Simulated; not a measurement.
Input file for the program:

Input:
```yaml
crystal:
  lattice:
    - [5.1329534108, 0.0, 0.0]
    - [-2.5664767054, 4.4452680502, 0.0]
    - [0.0, 0.0, 9.4671424591]
  atoms:
    - { symbol: Ti, position: [0.6726564341, 0.0065527546, 0.3826097393] }
    - { symbol: Ti, position: [0.3273435659, 0.9934472454, 0.6173902607] }
    - { symbol: Ti, position: [0.9934472454, 0.6661036795, 0.3826097393] }
    - { symbol: Ti, position: [0.0065527546, 0.3338963205, 0.6173902607] }
    - { symbol: Ti, position: [0.3338963205, 0.3273435659, 0.3826097393] }
    - { symbol: Ti, position: [0.6661036795, 0.6726564341, 0.6173902607] }
    - { symbol: Ti, position: [0.9934472454, 0.3273435659, 0.1173902607] }
    - { symbol: Ti, position: [0.0065527546, 0.6726564341, 0.8826097393] }
    - { symbol: Ti, position: [0.3338963205, 0.0065527546, 0.1173902607] }
    - { symbol: Ti, position: [0.6661036795, 0.9934472454, 0.8826097393] }
    - { symbol: Ti, position: [0.6726564341, 0.6661036795, 0.1173902607] }
    - { symbol: Ti, position: [0.3273435659, 0.3338963205, 0.8826097393] }
    - { symbol: O, position: [0.3333333333, 0.6666666667, 0.75] }
    - { symbol: O, position: [0.6666666667, 0.3333333333, 0.25] }
    - { symbol: O, position: [0.0, 0.0, 0.75] }
    - { symbol: O, position: [0.0, 0.0, 0.25] }
kpoints:
  mp_grid: { grid: [9, 9, 5] }
hamiltonian:
  xc: r2scan
  pseudopotentials: { kind: paw }
scf:
  occupations: { method: gaussian, width: 0.05 }
relax:
  f_tol: 0.002
  max_steps: 60
  cell: { stress_tol: 0.015 }
output: { eigenvalues: true }
```

Output (shortened):

```
Pseudopotential: Ti, paw, valence charge 12
Pseudopotential: O, paw, valence charge 6
Functional definition: r2SCAN
Crystal: 16 atoms, lattice volume = 216.015 Å³
Basis set: ecut = 500 eV, 5531 PW (Γ), exchange–correlation on 160×160×288 points (64 copies of the dense FFT grid, shifted against one another)
Bands: 101, of which v1, the nominal top of the filled ones, is band 84 counted from 1 (83 counted from 0)
Symmetry: 12 space group operations
Space group: P-31c (ITA 163), of the structure as read, at distance tolerance 6.0e-5 Å
k-points: 50 of 405
SCF 1 converged in 9 iterations: F = -32340.979717 eV  dr2 = 2.21e-8
relax step   1: F+E_penalty+E_count = -32340.97971732 eV  Δ(F+E_penalty+E_count) = +0.000e0 eV  max|allowed force component| = 7.818e-3 eV/Å  Δτ_max = 0.0000 Å  P = -0.003 GPa  Ω = 216.015 Å³  (9 SCF iters, dr2 threshold 1.00e-7 eV, accepted)
Crystal: 16 atoms, lattice volume = 215.927 Å³
Basis set: ecut = 500 eV, 5507 PW (Γ), exchange–correlation on 160×160×288 points (64 copies of the dense FFT grid, shifted against one another)
SCF 2 converged in 7 iterations: F = -32340.979774 eV  dr2 = 4.46e-10
relax step   2: F+E_penalty+E_count = -32340.97977444 eV  Δ(F+E_penalty+E_count) = -5.713e-5 eV  max|allowed force component| = 3.601e-3 eV/Å  Δτ_max = 0.0007 Å  P = +0.053 GPa  Ω = 215.927 Å³  energy of the carried Pulay correction = +5.950e-5 eV  (7 SCF …
Crystal: 16 atoms, lattice volume = 215.994 Å³
SCF 3 converged in 9 iterations: F = -32340.979758 eV  dr2 = 1.31e-12
relax step   3: F+E_penalty+E_count = -32340.97975757 eV  Δ(F+E_penalty+E_count) = -4.025e-5 eV  max|allowed force component| = 5.739e-4 eV/Å  Δτ_max = 0.0004 Å  P = +0.005 GPa  Ω = 215.994 Å³  energy of the carried Pulay correction = +1.431e-5 eV  (9 SCF iters, accepted)
Crystal: 16 atoms, lattice volume = 215.994 Å³
SCF 4 converged in 5 iterations: F = -32340.979748 eV  dr2 = 9.39e-12
relax step   4: F+E_penalty+E_count = -32340.97974772 eV  Δ(F+E_penalty+E_count) = +9.847e-6 eV  max|allowed force component| = 5.739e-4 eV/Å  Δτ_max = 0.0000 Å  P = +0.005 GPa  Ω = 215.994 Å³  stress off target by 8.00e-3 GPa  SCF on the basis re-selected at …
SCF converged after 5 iterations
Stability not checked: this state was not tested for a lower state beside it, because too few of the mixer's solves of this state at the end of the SCF gave a …
Free energy (F): -32340.979748 eV
Harris-Foulkes:  -32340.979748 eV  (|F-HF|=3.64e-12)
Internal energy: -32340.968595 eV  (E = F + TS)
E sigma→0 (E₀):  -32340.974171 eV
Entropy (-TS):   -0.011153 eV (-0.697 meV/atom)
Fermi energy:    14.550768 eV
--- Per-component energies (eV) ---
  E_band       = -1884.756824
  E_kinetic    = 3990.976255
  E_local      = -10572.112168  (includes V_loc(G=0)·N_el)
  E_nonlocal   = 272.614609
  E_hartree    = 4310.769579
  E_xc         = -1417.087989
  E_vxc        = -2026.773880  (∫ρ·V_xc dr)
  E_paw        = -13319.896332  (= ΣΔE_a)
  E_vpaw       = -2306.828849  (= ΣTr[D̂ρ^β])
  E_aug_tail   = 0.004908  (compensation charges beyond the density's cutoff)
  E_vtau       = 135.822944  (kinetic-family band-sum trace: ∫τ·v_τ [+ j·A + Jᵃ·Aᵃ] dr)
  E_ewald      = -15603.068207
  E_core_change = -3.169249  (= ΣΔE_core)
  E_smearing   = -0.011153  (= −TS)
  E_closure    = 0.000000  (closes the sum)
  Σ components = -32340.979748   (vs F -32340.979748, Δ=0.00e0)
--- Forces (eV/Å), atoms counted from 1 ---
  atom   1  Ti     0.00004450    -0.00055311     0.00057391
  atom   2  Ti    -0.00004450     0.00055311    -0.00057391
  atom   3  Ti     0.00045676     0.00031509     0.00057391
  atom   4  Ti    -0.00045676    -0.00031509    -0.00057391
  atom   5  Ti    -0.00050125     0.00023802     0.00057391
  atom   6  Ti     0.00050125    -0.00023802    -0.00057391
  atom   7  Ti     0.00050125     0.00023802    -0.00057391
  atom   8  Ti    -0.00050125    -0.00023802     0.00057391
  atom   9  Ti    -0.00004450    -0.00055311    -0.00057391
  atom  10  Ti     0.00004450     0.00055311     0.00057391
  atom  11  Ti    -0.00045676     0.00031509    -0.00057391
  atom  12  Ti     0.00045676    -0.00031509     0.00057391
  atom  13  O      0.00000000     0.00000000     0.00000000
  atom  14  O      0.00000000     0.00000000     0.00000000
  atom  15  O      0.00000000     0.00000000     0.00000000
  atom  16  O      0.00000000     0.00000000     0.00000000
  max |Σ_I F_I| component: 2.55e-17 eV/Å
--- Stress (GPa, compression-positive) ---
        0.003878       0.000000       0.000000
        0.000000       0.003878       0.000000
        0.000000       0.000000       0.008003
  P = ⅓ Tr σ = 0.0053 GPa (0.053 kbar)
--- Band table (eV; the first three rows and the last of 50) ---
  k-point 0: bands = ["-44.8887", "-44.8461", "-44.7952", "-44.7519", "-44.7444", "-44.7444", "-44.7409", "-44.7409", "-44.7404", "-44.7404", "-44.7370", "-44.7370", "-20.5377", "-20.3324", "-20.2976", "-20.2976", "-20.2890", "-20.2450", "-20.2450", …
  k-point 1: bands = ["-44.8858", "-44.8527", "-44.7885", "-44.7548", "-44.7442", "-44.7442", "-44.7418", "-44.7418", "-44.7395", "-44.7395", "-44.7372", "-44.7372", "-20.5212", "-20.3271", "-20.3195", "-20.2888", "-20.2888", "-20.2706", "-20.2390", …
  k-point 2: bands = ["-44.8777", "-44.8657", "-44.7754", "-44.7631", "-44.7437", "-44.7437", "-44.7428", "-44.7428", "-44.7385", "-44.7385", "-44.7377", "-44.7377", "-20.4738", "-20.4013", "-20.3125", "-20.2930", "-20.2647", "-20.2647", "-20.2372", …
  k-point 49: bands = ["-44.8092", "-44.8037", "-44.8037", "-44.7897", "-44.7842", "-44.7842", "-44.7508", "-44.7473", "-44.7473", "-44.7312", "-44.7287", "-44.7287", "-20.4245", "-20.3664", "-20.3664", "-20.2911", "-20.2911", "-20.2805", "-20.2414", …
--- Relaxed structure (3 steps of the walk, 2 accepted, 1 SCFs on fresh bases) ---
  F+E_penalty+E_count = -32340.97974772 eV   max|allowed force component| = 5.739e-4 eV/Å   (the final SCF, on the basis selected at the relaxed cell)
  cell:  # Å, volume = 215.9940 Å³
    - [5.132956703621129, 0.0, 0.0]
    - [-2.5664783518105647, 4.44527090186153, 0.0]
    - [0.0, 0.0, 9.466201915828472]
  atoms:
    - { symbol: Ti, position: [0.6726211281761588, 0.006543274313250578, 0.3826527102416825] }
    - { symbol: Ti, position: [0.32737887182384096, 0.9934567256867493, 0.6173472897583174] }
    - { symbol: Ti, position: [0.9934567256867494, 0.6660778538629084, 0.3826527102416825] }
    - { symbol: Ti, position: [0.006543274313250552, 0.33392214613709154, 0.6173472897583174] }
    - { symbol: Ti, position: [0.3339221461370916, 0.327378871823841, 0.3826527102416825] }
    - { symbol: Ti, position: [0.6660778538629084, 0.6726211281761589, 0.6173472897583174] }
    - { symbol: Ti, position: [0.9934567256867491, 0.327378871823841, 0.11734728975831742] }
    - { symbol: Ti, position: [0.0065432743132506355, 0.6726211281761589, 0.8826527102416823] }
    - { symbol: Ti, position: [0.33392214613709154, 0.006543274313250578, 0.11734728975831742] }
    - { symbol: Ti, position: [0.6660778538629083, 0.9934567256867493, 0.8826527102416823] }
    - { symbol: Ti, position: [0.6726211281761589, 0.6660778538629084, 0.11734728975831742] }
    - { symbol: Ti, position: [0.32737887182384096, 0.33392214613709154, 0.8826527102416823] }
    - { symbol: O, position: [0.3333333333333333, 0.6666666666666667, 0.75] }
    - { symbol: O, position: [0.6666666666666666, 0.3333333333333333, 0.24999999999999997] }
    - { symbol: O, position: [0.0, 0.0, 0.75] }
    - { symbol: O, position: [0.0, 0.0, 0.24999999999999997] }
```

Cost: about 5 core-minutes (a rough figure) on shared cores.

The workflow started from a Materials Project entry (that database holds measured and hypothetical structures alike); the Crystallography Open Database files this formula in space group No. 163, but the cells were not matched. Whether it is the stable phase at ambient conditions was not checked. Symmetry was held in the r²SCAN relaxation; its stability against distortions is not shown here. No spin polarisation was allowed.

Potentials: the later of the program's two PAW sets.

The program is a plane-wave DFT code.
